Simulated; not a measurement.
Al2GaN3 in space group Cm (No. 8; Pearson symbol mS24) at seven volumes, PBEsol (plane waves, PAW), shape and atoms relaxed at each. One row is withheld.

```json
[
 {"V (Å³/atom)": "9.800", "P (GPa)": "22.46", "gap on the k-mesh (eV)": "3.99"},
 {"V (Å³/atom)": "10.123", "P (GPa)": "13.82", "gap on the k-mesh (eV)": "3.74"},
 {"V (Å³/atom)": "10.446", "P (GPa)": "6.40", "gap on the k-mesh (eV)": "3.49"},
 {"V (Å³/atom)": "10.769", "P (GPa)": "0.01", "gap on the k-mesh (eV)": "3.26"},
 {"V (Å³/atom)": "11.093", "P (GPa)": "-5.48", "gap on the k-mesh (eV)": "3.03"},
 {"V (Å³/atom)": "11.416", "P (GPa)": "?", "gap on the k-mesh (eV)": "?"},
 {"V (Å³/atom)": "11.739", "P (GPa)": "-14.25", "gap on the k-mesh (eV)": "2.61"}
]
```

**Question.** Fit the shown pressures and predict the withheld one.

**Answer.** P = (3/2)B₀(x^(7/2) − x^(5/2))[1 + (3/4)(B′ − 4)(x − 1)] with x = (V₀/V)^(2/3). Least squares on the six rows gives V₀ = 10.770 Å³/atom, B₀ = 197 GPa, B′ = 4.03. At V = 11.416, x = 0.9619 and P = -10.21 GPa. The run itself gave -10.20 GPa.

**Question.** Do the same for the gap.

**Answer.** A parabola in y = ln(V/V₀) gives E_g = 3.26 + (-7.6)y + (1)y² eV; at y = 0.0583 that is 2.82 eV. The run gave 2.82 eV.

The workflow started from a Materials Project entry (that database holds measured and hypothetical structures alike); the Crystallography Open Database copy checked does not list it. With Al and Ga taken as one species the cell has the higher symmetry P6_3mc, so it may be an ordered model of a mixed-site phase. Its standing as an ambient phase is unchecked. The cell was relaxed with PBEsol under the symmetry of its start; of distortions, only those at the zone centre were tested. Spin–orbit coupling is left out wherever it is not named.

Potentials: the later of the program's two PAW sets.
